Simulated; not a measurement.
Ti3AlC (anti-perovskite, Pm-3m) is relaxed with LDA in a plane-wave PAW code. What lattice parameters of the conventional cell result?

a = 4.105 Å.

Is it a metal or does it have a gap at this level?

No gap at this level.

The workflow started from a Materials Project entry (that database holds measured and hypothetical structures alike); the Crystallography Open Database copy checked does not list it. Its standing as an ambient phase is unchecked. Symmetry was held in the LDA relaxation; of distortions, only those at the zone centre were tested. No spin polarisation was allowed.

Potentials: the earlier of the program's two PAW sets. The files were generated under PBE; for other functionals the program regenerates the frozen cores, and for LDA and PBEsol the local potential too.
